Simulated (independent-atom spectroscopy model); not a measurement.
Simulated ion backscattering from a thin film (Rutherford cross sections with L'Ecuyer screening, mean atomic weights, no energy loss or resonances); ideal resolution, and atoms about as light as the ion give no peak. Conditions: 0.3 MeV ¹H ions, scattering angle 160°.

Q: Which composition gives this spectrum?

```
energy (keV)  relative intensity
       261.0                 6.6
       288.8               100.0
       292.9                70.4
```

In this model the signal per atom, relative to the largest, is 0.0467 for the peak at 261.0, 0.473 for the peak at 288.8, 1.00 for the peak at 292.9.

A. DySi₂Rh₂
B. DySi₂Rh₃
C. DySiRh
D. Dy₂Si₃Rh

A: B. Assignments: 261.0 Si, 288.8 Rh, 292.9 Dy. Intensity over signal per atom gives Si 6.6/0.0467 ≈ 140, Rh 100.0/0.473 ≈ 210, Dy 70.4/1.00 ≈ 70, in the ratio 2 : 3 : 1.
